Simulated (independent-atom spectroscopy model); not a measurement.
# X-ray reflectivity of ZnSe / SiO₂

Simulated: specular X-ray reflectivity by Parratt recursion with Névot-Croce roughness and Henke factors; no beam divergence or background; θ is the grazing angle of incidence, not 2θ. Photon energy 8047.8 eV; layers from the top.

```
layer  density (g/cm³)  thickness (nm)  roughness of its top (nm)
 ZnSe             4.62               4                       0.29
 SiO₂              2.2       substrate                       0.51
```

```csv
θ (°),log₁₀ R
0.1,-0.01
0.15,-0.02
0.2,-0.04
0.25,-0.63
0.3,-0.96
0.35,-1.20
0.4,-1.40
0.45,-1.58
0.5,-1.75
0.55,-1.91
0.6,-2.08
0.65,-2.24
0.7,-2.41
0.75,-2.59
0.8,-2.77
0.85,-2.97
0.9,-3.17
0.95,-3.38
1,-3.59
1.05,-3.79
1.1,-3.95
1.15,-4.05
1.2,-4.09
1.25,-4.09
1.3,-4.07
1.35,-4.06
1.4,-4.05
1.45,-4.06
1.5,-4.08
1.55,-4.11
1.6,-4.16
1.65,-4.21
1.7,-4.28
1.75,-4.36
1.8,-4.45
1.85,-4.55
1.9,-4.65
1.95,-4.76
2,-4.88
2.05,-4.99
2.1,-5.10
2.15,-5.19
2.2,-5.26
2.25,-5.31
2.3,-5.34
2.35,-5.36
2.4,-5.37
2.45,-5.39
2.5,-5.40
2.55,-5.42
2.6,-5.45
2.65,-5.49
2.7,-5.53
2.75,-5.58
2.8,-5.64
2.85,-5.70
2.9,-5.76
2.95,-5.83
3,-5.91
3.05,-5.98
```

The reflectivity stays below one half from 0.25° on. Away from its ends the grid shows 1 minimum deeper than 0.02 in log₁₀ R, and log₁₀ R is -6.0 at 3.05°.
